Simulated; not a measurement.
## Data sheet: NaPt$_{3}$O$_{4}$ (DFT)

NaPt$_{3}$O$_{4}$:
Space group Pm-3n (No. 223); a = b = c = 5.701 Å, α = β = γ = 90.00°

```
atom  site  symmetry       x       y       z
----  ----  --------  ------  ------  ------
Na      2a      m-3.  0.0000  0.0000  0.0000
Pt      6c     -4m.2  0.0000  0.5000  0.2500
O       8e       .32  0.2500  0.2500  0.2500
```

Space group Pm-3n (No. 223); conventional cell a = b = c = 5.7013 Å, α = β = γ = 90.00°.

Method: plane-wave PAW r²SCAN. The cell and atoms are relaxed at this level. Other levels are named where they apply.

**Cell and energy**

```json
{
  "volume_per_atom": "11.58 Å³",
  "density": "12.05 g/cm³",
  "Formation energy from the elements (no fitted shifts)": "-0.89 eV/atom"
}
```

**Electronic structure**

```json
{
 "electronic_character": "metallic (no gap)",
 "Density of states at the Fermi level": "0.16 states/eV per atom (mean over ±0.08 eV; 11×11×11 k-mesh, rough, as the Fermi level still shifts with the mesh by more than this window)",
 "Gap with spin–orbit coupling": "none (metallic)"
}
```

**Mechanics**

```json
{
 "Bulk modulus (Birch–Murnaghan fit)": "2190 kbar",
 "Pressure derivative B′": "5.0",
 "Elastic constants (relaxed ions, GPa)": "C11 = 328, C12 = 164, C44 = 68.0",
 "mechanical_stability": "stable (all eigenvalues of C positive)",
 "hill_bulk_and_shear_moduli": "218 and 73.3 GPa",
 "Young's modulus": "198 GPa",
 "Poisson's ratio": "0.35",
 "debye_temperature_from_the_elastic_constants": "365 K"
}
```

**Charges**

```json
{
 "bader_charges": "Na +0.88, Pt +1.00, O -0.97 e"
}
```

The first step of the workflow began from a Materials Project structure, measured or hypothetical; the Crystallography Open Database files this formula in space group No. 223, but the cells were not matched. Its standing as an ambient phase is unchecked. The r²SCAN relaxation kept the symmetry of its start; its stability against distortions is not shown here. No spin polarisation was allowed. As this level gives no gap, shear constants depend on the k-mesh and smearing (Fermi–Dirac, 0.1 eV here). The references are the lowest solids computed at this level, not always the standard phases (solids in place of the gases). Spin–orbit coupling is left out wherever it is not named.

Potentials: the earlier of the program's two PAW sets. The files were generated under PBE; for other functionals the program regenerates the frozen cores, and for LDA and PBEsol the local potential too.
